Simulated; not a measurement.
**Sc3InN (Pm-3m), clamped-ion strain scan**

All numbers below come from an electronic-structure code, DFT PBE, scalar-relativistic, plane waves, PAW. Settings: plane waves to 420 eV, k-mesh 12×12×12 (Γ-centred), Gaussian smearing 0.15 eV. No spin polarisation. Energies are free energies at this smearing, counted from the undisturbed cell; pressure is positive in compression.

Zero of the scan (as given, not relaxed at this level; it stands at 1.6 GPa, and it needn't be the usual structure):

```yaml
crystal:
  lattice:
    - [4.44820, 0.00000, 0.00000]
    - [0.00000, 4.44820, 0.00000]
    - [0.00000, 0.00000, 4.44820]
  atoms:
    - { symbol: Sc, position: [0.50000, 0.50000, 0.00000] }
    - { symbol: Sc, position: [0.00000, 0.50000, 0.50000] }
    - { symbol: Sc, position: [0.50000, 0.00000, 0.50000] }
    - { symbol: In, position: [0.00000, 0.00000, 0.00000] }
    - { symbol: N, position: [0.50000, 0.50000, 0.50000] }
```

The cell is strained by ε times the Voigt pattern (0, 1, 0, 0, 0, 0) (xx, yy, zz, yz, xz, xy; engineering shear) with fractional coordinates fixed. The cell is metallic on the mesh throughout.

```json
{"ε": "-0.0400", "ΔE (meV/atom)": "29.1"}
{"ε": "-0.0300", "ΔE (meV/atom)": "17.3"}
{"ε": "-0.0200", "ΔE (meV/atom)": "8.7"}
{"ε": "0.0000", "ΔE (meV/atom)": "0.0"}
{"ε": "0.0100", "ΔE (meV/atom)": "-0.6"}
{"ε": "0.0300", "ΔE (meV/atom)": "4.8"}
{"ε": "0.0400", "ΔE (meV/atom)": "10.4"}
```

Cost: 7 of the runs behind this (PBE single point; inputs of 5 atoms) needed 5.5 to 13 s of wall time each (median 12 s), on one thread (processor not recorded). The program was a development build.
